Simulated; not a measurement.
The start is a randomly generated symmetric cell of NiSb (space group No. 69). Cell shape, volume and atoms are optimised at zero target pressure with PBE (plane waves to 420 eV, PAW, scalar-relativistic). The first steps use a coarse 7×7×7 k-mesh.

Initial structure:
```yaml
crystal:
  lattice:
    - [0.00000, 3.37514, 7.09747]
    - [3.32177, 0.00000, 7.09747]
    - [3.32177, 3.37514, 0.00000]
  atoms:
    - { symbol: Ni, position: [0.50000, 0.50000, 0.00000] }
    - { symbol: Ni, position: [0.00000, 0.00000, 0.50000] }
    - { symbol: Ni, position: [0.25000, 0.25000, 0.25000] }
    - { symbol: Ni, position: [0.75000, 0.75000, 0.75000] }
    - { symbol: Sb, position: [0.50000, 0.50000, 0.50000] }
    - { symbol: Sb, position: [0.74038, 0.74038, 0.25962] }
    - { symbol: Sb, position: [0.25962, 0.25962, 0.74038] }
    - { symbol: Sb, position: [0.00000, 0.00000, 0.00000] }
```
Spin-polarised start, with parallel moments on Ni.

Q: What pressure does the first self-consistent step give?

A: +15.5 GPa (positive: the cell is compressed).

Q: Which atoms feel the largest initial force, and how large is it?

A: 0.63 eV/Å, on Sb6, Sb7 (atoms numbered as listed).

Q: How much energy is released per atom?

A: 0.34 eV/atom.

Q: How does the volume per atom move from start to end?

A: -2.1 %, from 19.89 to 19.48 Å³/atom.

Q: How do the shortest distances between atoms change?

A: The closest pairs of elements (up to four, under 3.6 Å), start → end: Ni–Sb 2.37 → 2.57 Å; Ni–Ni 3.32 → 3.03 Å; Sb–Sb 3.32 → 3.03 Å.

Q: Is the relaxed structure metallic? Give its gap.

A: Zero (metallic).

Q: What does it relax into? Give the structure.

A: 
```cif
data_NiSb
_chemical_formula_sum 'Ni1 Sb1'
_space_group_name_H-M_alt 'Pmmm'
_space_group_IT_number 47
_space_group_name_Hall '-P 2 2'
_cell_length_a 3.02553
_cell_length_b 3.17790
_cell_length_c 4.05105
_cell_angle_alpha 90.000
_cell_angle_beta 90.000
_cell_angle_gamma 90.000
loop_
_atom_site_label
_atom_site_type_symbol
_atom_site_symmetry_multiplicity
_atom_site_Wyckoff_symbol
_atom_site_fract_x
_atom_site_fract_y
_atom_site_fract_z
_atom_site_occupancy
Ni1 Ni 1 g 0.00000 0.50000 0.50000 1
Sb1 Sb 1 a 0.00000 0.00000 0.00000 1
```

Final values are on a 15×15×12 k-mesh of the relaxed cell. No spin polarisation in the result: the starting moments vanished. The relaxed primitive cell holds an odd number of electrons. A magnetic state may lie lower.

The run could not lose the symmetry of its start, so the end can be a saddle point.

The relaxed structure here is a generated cell of NiSb: the first start was made by a random draw of sites in a space group, and the end was not matched to a known phase here, so it may be hypothetical.
